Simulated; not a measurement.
Al$_{2}$Cu:
```xyz
6
Lattice="-2.9977 2.9977 2.4127 2.9977 -2.9977 2.4127 2.9977 2.9977 -2.4127" Properties=species:S:1:pos:R:3 pbc="T T T"
Cu     0.0000     0.0000     3.6190
Cu     0.0000     0.0000     1.2063
Al     3.9525     0.9548     0.0000
Al    -0.9548     2.0429     2.4127
Al     0.9548     2.0429     0.0000
Al     2.0429     0.9548     2.4127
```

Relaxed with PBEsol. Special points in fractions of this cell's reciprocal vectors: Γ (0.000, 0.000, 0.000); X (0.000, 0.000, 0.500); M (-0.500, 0.500, 0.500); Z (0.412, 0.412, -0.412); Z0 (-0.412, 0.588, 0.412); P (0.250, 0.250, 0.250); N (0.000, 0.500, 0.000).

### Question
List the band energies nearest the Fermi level at these points for PBEsol in a plane-wave PAW code.

### Answer
In eV from the Fermi level; about four levels below and three above (degenerate sets whole), none deeper than 8.9 eV; points with the same levels are listed once.

```
k                    below                above
-  -----------------------  -------------------
Γ  -1.27 -1.27 -0.84 -0.23       0.07 1.53 1.53
X  -1.55 -1.32 -0.90 -0.67       0.82 1.27 4.65
M  -3.38 -3.27 -3.27 -1.81       2.59 2.92 2.92
Z  -3.34 -3.30 -3.30 -1.06       1.54 1.76 1.76
P  -4.04 -4.04 -3.82 -3.82  0.41 0.41 0.72 0.72
N  -3.13 -3.13 -2.63 -2.63  0.22 0.22 4.10 4.10
```

Space group I4/mcm. Symmetry was held in the PBEsol relaxation; of distortions, only those at the zone centre were tested. The run is not spin-polarised.

Potentials: the earlier of the program's two PAW sets. The files were generated under PBE; for other functionals the program regenerates the frozen cores, and for LDA and PBEsol the local potential too.
